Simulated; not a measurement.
Unnamed-code input:

Unnamed-code input:
```yaml
crystal:
  lattice:
    - [3.6001961651, 0.0, 0.0]
    - [0.0, 3.6001961651, 0.0]
    - [0.0, 0.0, 3.6001961651]
  atoms:
    - { symbol: C, position: [0.5, 0.0, 0.0] }
    - { symbol: C, position: [0.7549535954, 0.2450464046, 0.2450464046] }
    - { symbol: B, position: [0.5, 0.5, 0.5] }
    - { symbol: C, position: [0.7549535954, 0.7549535954, 0.7549535954] }
    - { symbol: C, position: [0.0, 0.0, 0.5] }
    - { symbol: C, position: [0.2450464046, 0.2450464046, 0.7549535954] }
    - { symbol: C, position: [0.0, 0.5, 0.0] }
    - { symbol: C, position: [0.2450464046, 0.7549535954, 0.2450464046] }
kpoints:
  mp_grid: { grid: [11, 11, 11] }
basis: { xc_grid: 2 }
hamiltonian:
  xc: pbesol
  pseudopotentials: { paw: { folder: ./paw }, kind: paw }
scf:
  occupations: { method: gaussian, width: 0.05 }
relax:
  f_tol: 0.002
  max_steps: 60
  cell: { stress_tol: 0.03 }
output: { eigenvalues: true }
```

Output (shortened):

```
Relaxation: its limit of steps is 60 (relax.max_steps)
Pseudopotentials: kind: paw
Pseudopotential: C, paw, valence charge 4
Pseudopotential: B, paw, valence charge 3
Functional definition: PBEsol
Crystal: 8 atoms, lattice volume = 46.664 Å³
Basis set: ecut = 420 eV, 925 PW (Γ), exchange–correlation on 50×50×50 points (8 copies of the dense FFT grid, shifted against one another)
Bands: 24, of which v1, the nominal top of the filled ones, is band 16 counted from 1 (15 counted from 0)
Symmetry: 24 space group operations
Space group: P-43m (ITA 215), of the structure as read, at distance tolerance 3.6e-5 Å
k-points: 56 of 1331 (time reversal used)
PAW frozen core: C, regenerated for the run's functional, and the local potential with it
PAW frozen core: B, regenerated for the run's functional, and the local potential with it
Initial density: superposition of atomic densities (chi_scale 0.1, normalization cell, long waves kept (reshape's long-wave potential 0.02 eV rms))
Initial wavefunctions: pseudopotential atomic-orbital guess
Eigensolver: davidson
Functional: x = pbesol(κ = 0.804, μ = 0.12345679012345678), c = pbesol(β = 0.046)
all-band conjugate gradients solve this SCF's bands
SCF 1 converged in 7 iterations: F = -1878.140684 eV  dr2 = 9.04e-8
relax step   1: F+E_penalty+E_count = -1878.14068427 eV  Δ(F+E_penalty+E_count) = +0.000e0 eV  max|allowed force component| = 4.892e-3 eV/Å  Δτ_max = 0.0000 Å  P = +0.158 GPa  Ω = 46.664 Å³  (7 SCF iters, dr2 threshold 1.00e-7 eV, accepted)
density extrapolation: transplant  |δρ|_rms = 1.050e-1 e/Å³  SAD shift = 1.796e-4 e/Å³
Crystal: 8 atoms, lattice volume = 46.674 Å³
Initial density: handed on by an earlier stage of this run
Initial wavefunctions: those handed on with the density
SCF 2 converged in 3 iterations: F = -1878.140658 eV  dr2 = 1.76e-8
relax step   2: F+E_penalty+E_count = -1878.14065847 eV  Δ(F+E_penalty+E_count) = +2.580e-5 eV  max|allowed force component| = 1.487e-3 eV/Å  Δτ_max = 0.0001 Å  P = +0.064 GPa  Ω = 46.674 Å³  energy of the carried Pulay correction = -3.563e-5 eV  (3 SCF …
density extrapolation: transplant  |δρ|_rms = 1.050e-1 e/Å³  SAD shift = 1.137e-4 e/Å³
Crystal: 8 atoms, lattice volume = 46.682 Å³
SCF 3 converged in 3 iterations: F = -1878.140636 eV  dr2 = 6.17e-9
relax step   3: F+E_penalty+E_count = -1878.14063640 eV  Δ(F+E_penalty+E_count) = +2.207e-5 eV  max|allowed force component| = 1.580e-4 eV/Å  Δτ_max = 0.0001 Å  P = +0.001 GPa  Ω = 46.682 Å³  energy of the carried Pulay correction = -5.937e-5 eV  (3 SCF …
Crystal: 8 atoms, lattice volume = 46.682 Å³
Initial wavefunctions: pseudopotential atomic-orbital guess (no wavefunctions were taken with the density)
SCF 4 converged in 4 iterations: F = -1878.140636 eV  dr2 = 4.21e-12
relax step   4: F+E_penalty+E_count = -1878.14063641 eV  Δ(F+E_penalty+E_count) = -1.218e-9 eV  max|allowed force component| = 1.492e-4 eV/Å  Δτ_max = 0.0000 Å  P = +0.003 GPa  Ω = 46.682 Å³  stress off target by 2.55e-3 GPa  SCF on the basis re-selected at …
SCF converged after 4 iterations
Stability not checked: this state was not tested for a lower state beside it, because too few of the mixer's solves of this state at the end of the SCF gave a …
Free energy (F): -1878.140636 eV
Harris-Foulkes:  -1878.140636 eV  (|F-HF|=1.59e-12)
Internal energy: -1878.138107 eV  (E = F + TS)
E sigma→0 (E₀):  -1878.139372 eV
Entropy (-TS):   -0.002530 eV (-0.316 meV/atom)
Fermi energy:    11.649866 eV
--- Per-component energies (eV) ---
  E_band       = 123.738303
  E_kinetic    = 674.807025
  E_local      = -417.420240  (includes V_loc(G=0)·N_el)
  E_nonlocal   = 170.131006
  E_hartree    = 100.997650
  E_xc         = -364.129420
  E_vxc        = -449.128722  (∫ρ·V_xc dr)
  E_paw        = -747.087370  (= ΣΔE_a)
  E_vpaw       = -56.646230  (= ΣTr[D̂ρ^β])
  E_aug_tail   = 0.000139  (compensation charges beyond the density's cutoff)
  E_ewald      = -1295.599311
  E_core_change = 0.162414  (= ΣΔE_core)
  E_smearing   = -0.002530  (= −TS)
  E_closure    = 0.000000  (closes the sum)
  Σ components = -1878.140636   (vs F -1878.140636, Δ=0.00e0)
--- Forces (eV/Å), atoms counted from 1 ---
  atom   1  C      0.00000000     0.00000000     0.00000000
  atom   2  C      0.00014918    -0.00014918    -0.00014918
  atom   3  B      0.00000000     0.00000000     0.00000000
  atom   4  C      0.00014918     0.00014918     0.00014918
  atom   5  C      0.00000000     0.00000000     0.00000000
  atom   6  C     -0.00014918    -0.00014918     0.00014918
  atom   7  C      0.00000000     0.00000000     0.00000000
  atom   8  C     -0.00014918     0.00014918    -0.00014918
  max |Σ_I F_I| component: 1.02e-16 eV/Å
--- Stress (GPa, compression-positive) ---
        0.002553       0.000000       0.000000
        0.000000       0.002553       0.000000
        0.000000       0.000000       0.002553
  P = ⅓ Tr σ = 0.0026 GPa (0.026 kbar)
  The stress holds the Pulay correction. Without it, at fixed plane waves, as pw.x and ABINIT print it: P = -0.5309 GPa
  The stress includes an estimate of the error left by incomplete SCF convergence (largest component 0.0000 GPa).
--- Band table (eV; the first three rows and the last of 56) ---
  k-point 0: bands = ["-8.2244", "-0.2083", "-0.2083", "0.2016", "0.2016", "0.2016", "3.1617", "6.2820", "6.2820", "6.2820", "7.2547", "7.2547", "7.2547", "13.2630", "13.2630", "13.2630", "17.1470", "17.1470", "17.1470", "17.4256", "17.4256", "18.7651", "18.8817", "18.8817"]
  k-point 1: bands = ["-8.1520", "-1.2176", "-0.1639", "0.2485", "0.2485", "1.0514", "3.4547", "6.1271", "6.2190", "6.2190", "7.0811", "7.2161", "7.2161", "12.9645", "12.9645", "13.0865", "16.9864", "17.4641", "17.4641", "17.7252", "17.7621", "18.8627", "19.0191", "19.2442"]
  k-point 2: bands = ["-7.9361", "-2.4075", "-0.0375", "0.3823", "0.3823", "1.7639", "4.3212", "5.7241", "5.9479", "5.9479", "6.6226", "7.2500", "7.2500", "12.2513", "12.2513", "12.5779", "16.8876", "18.0883", "18.3326", "18.3326", "18.5625", "19.1628", "19.6681", "20.1580"]
  k-point 55: bands = ["-3.4051", "-3.0400", "-3.0400", "-1.6508", "-0.1198", "-0.1198", "-0.0008", "1.9066", "9.2978", "9.2978", "9.6191", "9.6433", "9.6433", "11.3265", "11.4600", "11.4600", "20.6450", "20.6450", "20.8837", "20.8972", "21.1154", "21.1154", …
  band table: 24 of 24 bands, residual norms ≤ 1.0e-3 eV
--- Relaxed structure (3 steps of the walk, 3 accepted, 1 SCFs on fresh bases) ---
  F+E_penalty+E_count = -1878.14063641 eV   max|allowed force component| = 1.492e-4 eV/Å   (the final SCF, on the basis selected at the relaxed cell)
to start a new deck from the relaxed geometry:
  cell:  # Å, volume = 46.6815 Å³
    - [3.6006562725058027, 0.0, 0.0]
    - [0.0, 3.6006562725058027, 0.0]
    - [0.0, 0.0, 3.6006562725058027]
  atoms:
    - { symbol: C, position: [0.5, 0.0, 0.0] }
    - { symbol: C, position: [0.7549281319470524, 0.2450718680529473, 0.2450718680529473] }
    - { symbol: B, position: [0.5, 0.5, 0.5] }
    - { symbol: C, position: [0.7549281319470524, 0.7549281319470524, 0.7549281319470524] }
    - { symbol: C, position: [0.0, 0.0, 0.5] }
    - { symbol: C, position: [0.2450718680529473, 0.2450718680529473, 0.7549281319470524] }
    - { symbol: C, position: [0.0, 0.5, 0.0] }
    - { symbol: C, position: [0.2450718680529473, 0.7549281319470524, 0.2450718680529473] }
```

Cost: roughly 50 core-seconds on shared cores.

The start of the workflow was typed in or built on a structure type; the Crystallography Open Database copy checked does not list it. Whether it is the stable phase at ambient conditions was not checked. Symmetry was held in the PBEsol relaxation; its stability against distortions is not shown here. Its formation energy is positive at this level, so the cell may be metastable or incomplete.

Potentials: the earlier of the program's two PAW sets. The files were generated under PBE; for other functionals the program regenerates the frozen cores, and for LDA and PBEsol the local potential too.

The unnamed code is a plane-wave DFT program.
